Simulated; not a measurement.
Given:

LaAs:
```yaml
crystal:
  lattice:
    - [0.00000, 3.09721, 3.09721]
    - [3.09721, 0.00000, 3.09721]
    - [3.09721, 3.09721, 0.00000]
  atoms:
    - { symbol: As, position: [0.00000, 0.00000, 0.00000] }
    - { symbol: La, position: [0.50000, 0.50000, 0.50000] }
```

This is the PBE-relaxed structure.

Task: All from plane-wave PAW PBE, unless another level is named. Estimate the electronic character.

Result: metallic (no gap).

Task: What about the formation energy from the elements (no fitted shifts)?

Result: -1.57 eV/atom.

Task: Predict the density of states at the Fermi level.

Result: 0.04 states/eV per atom (mean over ±0.08 eV).

Space group Fm-3m (rock salt). The workflow started from an entry of the Crystallography Open Database (COD). Whether it is the stable phase at ambient conditions was not checked. Symmetry was held in the PBE relaxation; whether a distortion lowers the energy is not shown. A small band overlap can be real or an error of a semilocal functional. The references are the lowest solids computed at this level, not always the standard phases. Scalar-relativistic: spin–orbit coupling is off unless named, which matters more the heavier the elements.

Potentials: the later of the program's two PAW sets.
